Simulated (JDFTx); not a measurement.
An input for a modified build of JDFTx (Li(111), linear PCM (GLSSA13), water, 0.1 M NaF; bohr, hartree) and the course of its log:

```
lattice \
  5.7908018465 2.8954009327 0.0000000000 \
  0.0000000000 5.0149815134 0.0000000000 \
  0.0000000000 0.0000000000 59.5263729257
coords-type Lattice
ion Li 0.0000000000 0.0000000000 -0.1191447510 0
ion Li 0.3333333333 0.3333333333 -0.0397149170 0
ion Li 0.6666666667 0.6666666667 0.0397149170 0
ion Li 0.0000000000 0.0000000000 0.1191447510 0
ion-species pseudo/li_pbe_v1.4.upf
elec-cutoff 20 100
elec-ex-corr gga-PBE
coulomb-interaction Slab 001
coulomb-truncation-embed 0 0 0
kpoint-folding 8 8 1
elec-smearing Fermi 0.01
elec-n-bands 15
electronic-scf nIterations 100 energyDiffThreshold 1e-08
fluid LinearPCM
pcm-variant GLSSA13
fluid-solvent H2O
fluid-cation Na+ 0.1
fluid-anion F- 0.1
fluid-minimize nIterations 400 knormThreshold 1e-11
wavefunction read vac.wfns
elec-initial-eigenvals vac.eigenvals
dump-name f0.$VAR
dump End State Ecomponents EigStats BandEigs Forces ElecDensity IonicPositions Fillings Kpoints Dtot FluidDebug BoundCharge FluidDensity
```

```
[one cycle in 5 is shown, and the last three; fluid-solver lines are left out]
	FillingsUpdate:  mu: -0.104211756  nElectrons: 12.000000
SCF: Cycle:  0   F: -28.935550596246291   dF: -2.901e-04   |Residual|: 2.746e-03   |deigs|: 1.042e-03
	FillingsUpdate:  mu: -0.095138488  nElectrons: 12.000000
SCF: Cycle:  5   F: -28.936317844086986   dF: -9.417e-04   |Residual|: 2.096e-03   |deigs|: 1.037e-02
	FillingsUpdate:  mu: -0.067339145  nElectrons: 12.000000
SCF: Cycle: 10   F: -28.940816309803203   dF: -1.212e-05   |Residual|: 3.079e-03   |deigs|: 8.787e-05
	FillingsUpdate:  mu: -0.101920743  nElectrons: 12.000000
SCF: Cycle: 15   F: -28.935638250632582   dF: +1.319e-03   |Residual|: 3.812e-03   |deigs|: 1.063e-02
	FillingsUpdate:  mu: -0.042906885  nElectrons: 12.000000
SCF: Cycle: 20   F: -28.910554166857612   dF: +2.880e-02   |Residual|: 1.591e-02   |deigs|: 1.648e-02
	FillingsUpdate:  mu: -0.034109787  nElectrons: 12.000000
SCF: Cycle: 25   F: -28.858246059499567   dF: +5.648e-02   |Residual|: 2.502e-02   |deigs|: 9.331e-03
	FillingsUpdate:  mu: -0.095495992  nElectrons: 12.000000
SCF: Cycle: 30   F: -28.936190738179832   dF: +1.644e-03   |Residual|: 3.620e-03   |deigs|: 9.335e-03
	FillingsUpdate:  mu: -0.089160409  nElectrons: 12.000000
SCF: Cycle: 35   F: -28.936967697838803   dF: -7.001e-04   |Residual|: 2.206e-03   |deigs|: 4.553e-03
	FillingsUpdate:  mu: -0.102435294  nElectrons: 12.000000
SCF: Cycle: 40   F: -28.935590659247129   dF: +1.723e-04   |Residual|: 3.172e-03   |deigs|: 1.538e-03
	FillingsUpdate:  mu: -0.099191770  nElectrons: 12.000000
SCF: Cycle: 45   F: -28.935854058940123   dF: +1.701e-04   |Residual|: 2.609e-03   |deigs|: 2.016e-03
	FillingsUpdate:  mu: -0.099087228  nElectrons: 12.000000
SCF: Cycle: 50   F: -28.935848555853426   dF: -5.030e-04   |Residual|: 2.422e-03   |deigs|: 5.808e-03
	FillingsUpdate:  mu: -0.097248261  nElectrons: 12.000000
SCF: Cycle: 55   F: -28.936001545388972   dF: +4.177e-05   |Residual|: 2.278e-03   |deigs|: 6.520e-04
	FillingsUpdate:  mu: -0.020025363  nElectrons: 12.000000
SCF: Cycle: 60   F: -28.700473945428801   dF: +2.385e-01   |Residual|: 3.996e-02   |deigs|: 5.573e-02
	FillingsUpdate:  mu: -0.092388088  nElectrons: 12.000000
SCF: Cycle: 65   F: -28.936380290479196   dF: -1.845e-03   |Residual|: 1.967e-03   |deigs|: 1.597e-02
	FillingsUpdate:  mu: -0.082826329  nElectrons: 12.000000
SCF: Cycle: 70   F: -28.937710887841497   dF: -1.862e-03   |Residual|: 2.175e-03   |deigs|: 1.234e-02
	FillingsUpdate:  mu: -0.084799085  nElectrons: 12.000000
SCF: Cycle: 75   F: -28.937641347097319   dF: -5.610e-04   |Residual|: 2.384e-03   |deigs|: 2.513e-03
	FillingsUpdate:  mu: -0.105260380  nElectrons: 12.000000
SCF: Cycle: 80   F: -28.935318731817180   dF: +1.814e-03   |Residual|: 4.416e-03   |deigs|: 1.497e-02
	FillingsUpdate:  mu: -0.068325304  nElectrons: 12.000000
SCF: Cycle: 85   F: -28.940267752019864   dF: -4.341e-04   |Residual|: 3.220e-03   |deigs|: 4.559e-03
	FillingsUpdate:  mu: -0.047973802  nElectrons: 12.000000
SCF: Cycle: 90   F: -28.929003531797452   dF: +3.558e-03   |Residual|: 1.106e-02   |deigs|: 4.221e-03
	FillingsUpdate:  mu: -0.084584381  nElectrons: 12.000000
SCF: Cycle: 95   F: -28.937765987924806   dF: +3.124e-04   |Residual|: 2.725e-03   |deigs|: 2.585e-03
	FillingsUpdate:  mu: -0.084641016  nElectrons: 12.000000
SCF: Cycle: 97   F: -28.937771936156757   dF: -2.984e-04   |Residual|: 2.805e-03   |deigs|: 1.605e-03
	FillingsUpdate:  mu: -0.084041430  nElectrons: 12.000000
SCF: Cycle: 98   F: -28.937877141701467   dF: -1.052e-04   |Residual|: 2.804e-03   |deigs|: 1.773e-03
	FillingsUpdate:  mu: -0.077319761  nElectrons: 12.000000
SCF: Cycle: 99   F: -28.939447844180851   dF: -1.571e-03   |Residual|: 2.916e-03   |deigs|: 5.888e-03
SCF: None of the convergence criteria satisfied after 100 iterations.
IonicMinimize: Iter:   0  F: -28.939447844180851  |grad|_K:  0.000e+00
IonicMinimize: Converged (|grad|_K<1.000000e-04).
```

This run gave no converged result. The electronic loop ended without meeting its threshold, so the last energy, levels and forces aren't results.
